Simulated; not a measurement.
ZrTa:
```cif
data_TaZr
_chemical_formula_sum 'Ta1 Zr1'
_space_group_name_H-M_alt 'P 1'
_space_group_IT_number 1
_cell_length_a 2.84895
_cell_length_b 2.84895
_cell_length_c 4.85723
_cell_angle_alpha 90.000
_cell_angle_beta 90.000
_cell_angle_gamma 90.000
loop_
_space_group_symop_operation_xyz
  'x, y, z'
loop_
_atom_site_label
_atom_site_type_symbol
_atom_site_fract_x
_atom_site_fract_y
_atom_site_fract_z
_atom_site_occupancy
Ta1 Ta 0.00000 0.00000 0.00000 1
Zr1 Zr 0.50000 0.50000 0.50000 1
```

Relaxed with PBEsol.

Question: Decompose the optical modes at the zone centre into irreducible representations, and say which are infrared and Raman allowed.

Answer: Point group 4/mmm: Γ_opt = A2u + Eu. Infrared: A2u, Eu. Raman: none.

Question: Assign frequencies (DFPT, DFT-PBEsol with PAW potentials).

Answer: A2u 94, Eu 108 cm⁻¹.

Space group P4/mmm (L1₀ or tetragonal B2). The start of the workflow was typed in or built on a structure type; neither database checked (COD, Materials Project) lists it. Whether it is the stable phase at ambient conditions was not checked. The PBEsol relaxation kept the symmetry of its start. At this level the phase is mechanically unstable. The run is not spin-polarised. Its formation energy is positive at this level, so the cell may be metastable or incomplete. As this level gives no gap, phonon frequencies hold no LO–TO term and depend on the k-mesh and smearing (Fermi–Dirac, 0.1 eV here). Spin–orbit coupling is left out wherever it is not named.

Potentials: the earlier of the program's two PAW sets. The files were generated under PBE; for other functionals the program regenerates the frozen cores, and for LDA and PBEsol the local potential too.
